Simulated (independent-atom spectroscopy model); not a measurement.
**Angle-resolved photoemission from 1.4 nm In₂O₃ on SrTiO₃**

Model calculation of the angle-resolved photoelectron peak ratio of a uniform film on a substrate, with effective attenuation lengths from TPP-2M inelastic mean free paths (nominal band gaps) corrected for elastic scattering by the single-scattering albedo, Dirac-Hartree-Slater cross sections, magic-angle geometry in the dipole approximation. Angles are from the surface normal. Film In₂O₃ (6.52 g/cm³) on SrTiO₃ (5.12 g/cm³), photon energy 5414.7 eV, peaks In 2p3/2 (film) and Ti 1s (substrate).

Attenuation lengths: 2.39 nm for the film peak in the film, 0.821 nm for the substrate peak in the film and 0.856 nm in the substrate.

The ratio is R = R∞·[1 − exp(−d/(L_f cos θ))]/exp(−d/(L_s cos θ)), with L_f and L_s the first two lengths and R∞ = 6.103 the ratio of the bulk signals, which holds the third.

| emission angle (°) | film/substrate ratio |
| --- | --- |
| 0 | 14.9 |
| 10 | 15.4 |
| 20 | 17.4 |
| 30 | 21.5 |
| 40 | 30.2 |
| 45 | 38.3 |
| 50 | 51.7 |
| 55 | 76.2 |
